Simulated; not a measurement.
**K3Ag: distorted cells**

Level of theory: DFT PBEsol, scalar-relativistic, plane waves, PAW.

Settings: cutoff 420 eV, Γ-centred mesh 8×8×8 on the computed 4-atom cell, Gaussian smearing of 0.10 eV; no spin polarisation.

Reference cell:

```
CELL_PARAMETERS angstrom
5.77775 0.00000 0.00000
0.00000 5.77775 0.00000
0.00000 0.00000 5.77775
ATOMIC_POSITIONS crystal
K 0.50000 0.00000 0.00000
K 0.00000 0.50000 0.00000
K 0.00000 0.00000 0.50000
Ag 0.50000 0.50000 0.50000
```

Each variant moves atoms of this cell by the vectors given, if any (Å), and then applies a symmetric strain (tensor components, Cartesian axes). The reference cell isn't relaxed at this level. Energies are per atom at zero smearing, counted from the lowest variant. Pressure is positive in compression.

1. strain (xx yy zz yz xz xy, %) -0.66 -0.66 -0.66 0.00 0.00 0.00
2. strain (xx yy zz yz xz xy, %) -0.44 -0.44 -0.44 0.00 0.00 0.00
3. strain (xx yy zz yz xz xy, %) -0.10 -0.10 -0.10 0.00 0.00 0.00

```json
{"variant": "1", "ΔE (meV/atom)": "0.0", "P (GPa)": "-0.35", "space group": "Pm-3m"}
{"variant": "2", "ΔE (meV/atom)": "0.7", "P (GPa)": "-0.38", "space group": "Pm-3m"}
{"variant": "3", "ΔE (meV/atom)": "1.9", "P (GPa)": "-0.43", "space group": "Pm-3m"}
```

Run times: 3 timed runs behind this (PBEsol single point; inputs of 4 atoms) took 9.3 to 9.4 s of wall time each, on one thread (processor not recorded). Launch command: `dft run input.yaml --threads 1 --pin off --max-ram 1331MiB --backend cpu --events-out ev --progress --plain --runs-dir out`. The program was a development build.
